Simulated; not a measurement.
Relaxing PaS₂ in the fluorite structure

The computed numbers are results of PBE, scalar-relativistic (collinear spin) in a plane-wave PAW code at 420 eV, Γ-centred 10×10×10 mesh, 0.05 eV Gaussian smearing. The datasets are the program's generated set soft_2.

The structure was built from a prototype; whether the compound forms in it isn't claimed.

Starting cell:

```xyz
3
Lattice="0.0000 3.4300 3.4300 3.4300 0.0000 3.4300 3.4300 3.4300 0.0000" Properties=species:S:1:pos:R:3 pbc="T T T"
Pa    0.0000    0.0000    0.0000
S     1.7150    1.7150    1.7150
S     5.1450    5.1450    5.1450
```

Starting moments (μB, in the order of the atoms): 1.0, 0.0, 0.0.

The first steps of the search for zero pressure:

| run | level | k-mesh | kind | V (Å³/atom) | P (GPa) | gap on the mesh (eV) | largest moment (μB) |
| --- | --- | --- | --- | --- | --- | --- | --- |
| 1 | PBE | 10×10×10 | fixed cell | 26.90 | -9.9 | metal | 0.95 |
| 2 | PBE | 10×10×10 | fixed cell | 25.56 | -7.4 | metal | 0.91 |

Problem. At which volume does PBE reach zero pressure?

Solution. 22.90 Å³/atom, about 14.9 % under the start.

The steps that followed:

| run | level | k-mesh | kind | V (Å³/atom) | P (GPa) | E − E(final) (meV/atom) | gap on the mesh (eV) | largest moment (μB) |
| --- | --- | --- | --- | --- | --- | --- | --- | --- |
| 3 | PBE | 10×10×10 | fixed cell | 24.28 | -4.6 | 21.1 | metal | 0.87 |
| 4 | PBE | 10×10×10 | fixed cell | 23.07 | -0.6 | 0.4 | metal | 0.83 |
| 5 | PBE | 10×10×10 | fixed cell | 22.90 | 0.0 | 0.0 | metal | 0.82 |

Cell and atoms are those of this level's equilibrium.

The final structure (symmetry read at 0.01 Å). Symmetry: Fm-3m, No. 225, cubic system. The conventional cell has a = 6.502 Å, b = 6.502 Å, c = 6.502 Å, α = 90.00°, β = 90.00°, γ = 90.00°. Around Pa (site symmetry m-3m) lie 8 S at 2.82 Å. Around S (site symmetry -43m) lie 4 Pa at 2.82 Å. (Shells end 15 % past the nearest neighbour.)

- Among 4 magnetic starts the lowest energy, to 0.5 meV/atom, came from: ferromagnetic; antiferromagnetic, doubled cell, propagation vector (0, 0, 1/2); small parallel starting moments. The next state (no spin polarisation) lies 16.3 meV/atom higher.
- At the final geometry the gap, band path included, is zero (metallic) and the site spin moments are Pa 0.82 μB.
- The equation of state gives B0 = 89 GPa.
- Against the elements' standard states, run alike and uncorrected, the formation energy is -1.65 eV/atom.
- The runs in the table took roughly 8 core-minutes.

**What lies behind the numbers.**

Formal charges Pa⁴⁺, S²⁻ leave Pa⁴⁺ with an open 5f¹ shell. Nothing in this functional splits the part-filled shell enough, so f states lie at the Fermi level.

Semilocal functionals without a Hubbard U often give a metal, as here, for f-electron compounds that are insulators. Spin–orbit coupling, which matters for such heavy elements, is left out. The run wasn't fully tested for a lower electronic state. Site moments are of spin, integrated over atomic spheres.
